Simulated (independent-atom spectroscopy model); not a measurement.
# Microprobe k-ratios of K₂S₅

Material: K₂S₅, density 2.111 g/cm³ (from a DFT-relaxed cell). k-ratios are calculated against notional pure-element standards by Monte Carlo with 8000 tracks; absorption is included, secondary fluorescence is not, and H to Be give no line.

Beam 10 keV at normal incidence, take-off angle 40°.

| line | mass share (%) | k-ratio | k / mass fraction | escaping fraction | mean depth (nm) |
| --- | --- | --- | --- | --- | --- |
| K Kα | 32.8 | 0.298 | 0.91 | 0.92 | 340 |
| S Kα | 67.2 | 0.678 | 1.01 | 0.96 | 370 |

Run: 0.34 s of CPU time on 1 thread of Intel(R) Xeon(R) Processor @ 2.60GHz (shared host), peak memory 0.87 GiB. The time includes the standards where they had not yet been cached.
